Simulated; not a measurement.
A starting guess for CaSe:

```
CELL_PARAMETERS angstrom
      0.00000     2.95500     2.95500
      2.95500     0.00000     2.95500
      2.95500     2.95500     0.00000
ATOMIC_POSITIONS crystal
  Ca 0.00000 0.00000 0.00000
  Se 0.50000 0.50000 0.50000
```

**Question.** What pressure does DFT-PBEsol with PAW potentials find here?

**Answer.** -1.1 GPa.

**Question.** Cell and atoms are relaxed under the start's symmetry. What changes?

**Answer.** The volume shrinks by 2.1 % and the energy changes by -2 meV/atom; space group Fm-3m. Structure at the end of this first relaxation, on a coarse k-mesh:
```
CELL_PARAMETERS angstrom
      0.00000     2.93450     2.93450
      2.93450     0.00000     2.93450
      2.93450     2.93450     0.00000
ATOMIC_POSITIONS crystal
  Ca 0.00000 0.00000 0.00000
  Se 0.50000 0.50000 0.50000
```

The PBEsol relaxation kept the symmetry of its start.

Potentials: the later of the program's two PAW sets.
